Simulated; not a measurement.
## Two states of NiCl$_{2}$

```
CELL_PARAMETERS angstrom
5.54448 0.00000 0.00000
0.00000 5.54448 0.00000
0.00000 0.00000 3.64468
ATOMIC_POSITIONS crystal
Ni 0.00000 0.00000 0.00000
Ni 0.50000 0.50000 0.50000
Cl 0.30400 0.30400 0.00000
Cl 0.69600 0.69600 0.00000
Cl 0.80400 0.19600 0.50000
Cl 0.19600 0.80400 0.50000
```

The numbers come from plane-wave PAW DFT: LDA, 420 eV, 4×4×7 Γ-centred k points, fermi-dirac occupations (width 0.0104 eV). Nothing was relaxed.

State A: Ni1 up, Ni2 down (collinear spin). State B: no moments (collinear spin).

Task: Which state is lower, and how do they differ?

Result: State A is lower by 36.1 meV an atom at zero smearing.

```tsv
state	free energy (meV/atom)	largest moment in a small sphere (μB)	net moment (μB/cell)	gap on mesh (eV)	pressure (GPa)	largest force (eV/Å)
A	0.0	1.15	0.00	metal	-7.2	0.10
B	36.1	0.10	0.26	metal	-8.9	0.23
```

Origin: a known structure type with other elements, at an estimated volume, so it need not be a known compound. Caveats: semilocal functionals often miss the gap of such magnets.

Of two timed runs behind this (inputs of 6 atoms), the shorter took 58 s of wall time and the longer 62 s, on one thread (processor not recorded). The program was a development build.
